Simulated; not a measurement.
## All-electron card of ReTe$_{2}$

```
CELL_PARAMETERS angstrom
0.00000 3.26588 3.26588
3.26588 0.00000 3.26588
3.26588 3.26588 0.00000
ATOMIC_POSITIONS crystal
Re 0.00000 0.00000 0.00000
Te 0.25000 0.25000 0.25000
Te 0.75000 0.75000 0.75000
```

Atoms are numbered in the order listed.

The cell was built from the fluorite type and relaxed in the same program, and has space group Fm-3m; it needn't be a known or the stable phase.

Spin polarisation is left out, and whether a magnetic state lies lower isn't shown here.

No spin–orbit coupling, which matters for the heavy atoms here.

Methods: DFT, PBE, all-electron LAPW, scalar-relativistic; DFT, PBE, PAW with the program's default frozen-core files, scalar-relativistic.

For LAPW: a Γ-centred 11×11×11 k mesh, Fermi–Dirac smearing of 0.08 eV, basis error target 1 meV/atom, no spin polarisation. PAW takes a cutoff of 420 eV at this cell. The runs share mesh, smearing and spin set-up. Values come from LAPW unless marked.

| Item | Value |
| --- | --- |
| Volume per atom | 23.22 Å³ |
| Pressure at this cell | 0.0 kbar |

(1) Give the computed value. Bader charges (from the PAW run).

(2) Band gap: what does the calculation give?

(3) Give the computed value. Löwdin charges (with 0.35 e of the cell spilling out of the atomic basis, so their sizes and signs hang on that basis).

(4) Density of states at the Fermi level (0.2 eV bin): what does the calculation give?

Answers

(1) Re1 +0.05, Te2 -0.03 e.

(2) none: with an odd electron count and no spin polarisation the bands can't all be full, a metal in this set-up (spin order or a larger cell could open a gap).

(3) Re1 -0.13, Te2 0.24 e.

(4) 1.97 states/eV per cell.

Timing: of two timed runs behind this (inputs of 3 atoms), the shorter took 26 s of wall time and the longer 67 s, on one thread (processor not recorded). The program was a development build.
